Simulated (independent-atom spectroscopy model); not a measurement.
**Photoelectron survey of BaNd₂NiO₅**

Material: BaNd₂NiO₅, density 7.087 g/cm³ (from a cell in the Crystallography Open Database). Simulated survey. Each area is atoms × Dirac-Hartree-Slater cross section × dipole angular factor (unpolarised light) × TPP-2M mean free path, with flat transmission and tabulated elemental binding energies, so there are no chemical shifts. The TPP-2M gap parameter is set to 0, which shortens the paths if the solid is an insulator. Listed are full shells bound by more than 14 eV, with kinetic energy above 150 eV and area above 1 % of the strongest (a doublet is listed only if both partners pass the cuts on binding and kinetic energy, and then whole if its stronger partner passes 1 %); Auger lines and the 2s levels of N, O and F are left out, and shallow levels are bands in real solids.

Conditions: photon energy 1486.7 eV, 90° between source and analyser.

```
binding energy (eV)  assignment  relative intensity
               14.8    Ba 5p3/2                 1.4
               17.0    Ba 5p1/2                0.72
               21.1       Nd 5p                 5.0
               37.5       Nd 5s                 1.8
               66.2    Ni 3p3/2                 4.8
               68.0    Ni 3p1/2                 2.5
               89.9    Ba 4d5/2                11.0
               92.6    Ba 4d3/2                 7.7
              110.8       Ni 3s                 3.2
              120.5       Nd 4d                50.6
              178.6    Ba 4p3/2                 8.8
              192.0    Ba 4p1/2                 4.3
              224.6    Nd 4p3/2                20.8
              243.3    Nd 4p1/2                 9.8
              253.5       Ba 4s                 3.7
              319.2       Nd 4s                 8.4
              532.0        O 1s                39.3
              780.5    Ba 3d5/2                46.8
              795.7    Ba 3d3/2                31.7
              852.7    Ni 2p3/2                25.8
              870.0    Ni 2p1/2                13.0
              980.4    Nd 3d5/2               100.0
             1003.3    Nd 3d3/2                66.3
             1008.6       Ni 2s                 8.6
             1063.0    Ba 3p3/2                16.2
             1137.0    Ba 3p1/2                 6.5
             1293.0       Ba 3s                 3.8
```
